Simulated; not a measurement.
ThCoSi in the BaPtSb-type structure

Method: PBEsol, scalar-relativistic; collinear spin; PAW, 420 eV, Γ-centred 10×10×8 mesh, 0.05 eV Gaussian smearing. The datasets are the program's generated set soft_2.

```xyz
3
Lattice="3.9910 0.0000 0.0000 -1.9955 3.4563 0.0000 0.0000 0.0000 4.0588" Properties=species:S:1:pos:R:3 pbc="T T T"
Th    0.0000    0.0000    0.0000
Co    1.9955    1.1521    2.0294
Si    0.0000    2.3042    2.0294
```

This is a trial structure made by placing the elements on a prototype's sites, so it needn't be the stable form.

Magnetic state: non-magnetic, site spin moments none.

Cell and atoms are those of this level's equilibrium.

The cell has space group P-6m2 (read at 0.01 Å). In it the stress is 0.00, 0.00, -0.01, 0.00, 0.00, 0.00 GPa and the largest force component 0.000 eV/Å. Each change below starts from this cell, without further relaxation. Stress is in GPa, positive in compression, in the order xx, yy, zz, yz, xz, xy; energies are counted from the cell above and are free energies with the smearing's entropy, which match forces and stress in a metal.

**Question.** What happens when atom 2 (Co) is moved by 0.20 Å along z?

**Answer.** The energy changes by 7.3 meV per cell, and the force on it along the shift is -0.095 eV/Å (−F/u = 0.47 eV/Å²). Stress: -0.66, -0.66, 1.02, 0.00, 0.00, 0.00.
```
atom  Fx (eV/Å)     Fy      Fz
 Th1      0.000  0.000  -0.009
 Co2      0.000  0.000  -0.095
 Si3      0.000  0.000   0.103
```
In a harmonic crystal the energy would rise by −½F·u = ½ × 0.47 × 0.20² eV = 9.5 meV, close to the run's value; the rest is anharmonic or numerical.

These numbers lack spin–orbit coupling. The starting moments died out; a magnetic state reached from other starts isn't excluded.

Run times: of two timed runs behind this (inputs of 3 atoms), the shorter needed 17 s of wall time and the longer 29 s, on 4 threads of Arm Neoverse V1. For example: PBEsol single point, 17 s. Launch command: `dft run input.yaml --threads 4 --pin off --max-ram 4096MiB --backend cpu --events-out ev --progress --plain --runs-dir out`. The hosts were shared, and the program was a development build.
